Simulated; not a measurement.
OsC:
```cif
data_C4Os4
_chemical_formula_sum 'Os4 C4'
_space_group_name_H-M_alt 'F-43m'
_space_group_IT_number 216
_space_group_name_Hall 'F -4 2 3'
_cell_length_a 4.56593
_cell_length_b 4.56593
_cell_length_c 4.56593
_cell_angle_alpha 90.000
_cell_angle_beta 90.000
_cell_angle_gamma 90.000
loop_
_atom_site_label
_atom_site_type_symbol
_atom_site_symmetry_multiplicity
_atom_site_Wyckoff_symbol
_atom_site_fract_x
_atom_site_fract_y
_atom_site_fract_z
_atom_site_occupancy
Os1 Os 4 a 0.00000 0.00000 0.00000 1
C1 C 4 d 0.75000 0.75000 0.75000 1
```
(The calculation used a cell of 2 atoms; values per cell refer to that cell.)

Relaxed with PBEsol. PBEsol in a plane-wave PAW code gives a gap of 0.08 eV.

Q: What gap does HSE06 give on the same cell (PAW)?

A: 0.66 eV, 0.58 eV more. The hybrid was solved on a coarser mesh and at special points; the gap given is the minimum over both.

```tsv
k	v1 PBEsol	c1 PBEsol	v1 HSE06	c1 HSE06
Γ	-1.35	3.46	…	…
X	0.00	0.88	…	…
L	-0.59	0.13	…	…
W	-1.20	0.35	-0.99	0.66
K	-0.89	0.73	…	…
```

Q: Top valence (v1) and lowest conduction level (c1) in eV from each method's valence maximum (which need not be a listed point): supply the withheld HSE06 values.

A: 
- K, v1 HSE06: -0.82
- K, c1 HSE06: 1.30
- L, v1 HSE06: -0.58
- L, c1 HSE06: 0.92
- Γ, v1 HSE06: -1.62
- Γ, c1 HSE06: 4.49
- X, v1 HSE06: 0.00
- X, c1 HSE06: 1.55

Cost on shared cores: the PBEsol run (SCF on a 10×10×10 mesh, then bands and DOS) roughly 12 core-seconds, the HSE06 run (SCF on 8×8×8, then a few points) about 100 core-seconds (a rough figure); the tasks are unlike.

The start of the workflow was typed in or built on a structure type; neither database checked (COD, Materials Project) lists it. Its standing as an ambient phase is unchecked. Symmetry was held in the PBEsol relaxation. At this level the phase is mechanically unstable. No spin polarisation was allowed. Its formation energy is positive at this level, so the cell may be metastable or incomplete. Scalar-relativistic: spin–orbit coupling is off unless named, which matters more the heavier the elements.

Potentials: the earlier of the program's two PAW sets. The files were generated under PBE; for other functionals the program regenerates the frozen cores, and for LDA and PBEsol the local potential too.
